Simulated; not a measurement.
Question: Each is relaxed and computed with DFT-r²SCAN with PAW potentials. Which alone has a direct gap?
A. Zn2InGaO5, P6_3/mmc (Pearson symbol hP18)
B. InCl3, P6_3/mmc (In on 2d, Cl on 6h)
C. Ga2O3, corundum
D. ZnWO4, P2/c (Zn on 2f, W on 2e, O on 4g, O on 4g)

Answer: A, Zn2InGaO5, P6_3/mmc (Pearson symbol hP18). Zn2InGaO5: gap 1.82 eV (direct); Ga2O3: gap 3.55 eV (indirect); InCl3: gap 3.56 eV (indirect); ZnWO4: gap 3.29 eV (indirect). Standing as an ambient phase not checked: Zn2InGaO5, P6_3/mmc (Pearson symbol hP18); InCl3, P6_3/mmc (In on 2d, Cl on 6h); ZnWO4, P2/c (Zn on 2f, W on 2e, O on 4g, O on 4g). Weakly bound layers, chains or molecules computed without a dispersion correction, so cells and soft constants are ill determined: InCl3, P6_3/mmc (In on 2d, Cl on 6h). All cells were relaxed under the symmetry of their starts (and spin orders); stability against distortions was not tested throughout. Rows with no word on spin ran without spin polarisation. Scalar-relativistic: spin–orbit coupling is off unless named, which matters more the heavier the elements.

Potentials: the later of the program's two PAW sets.
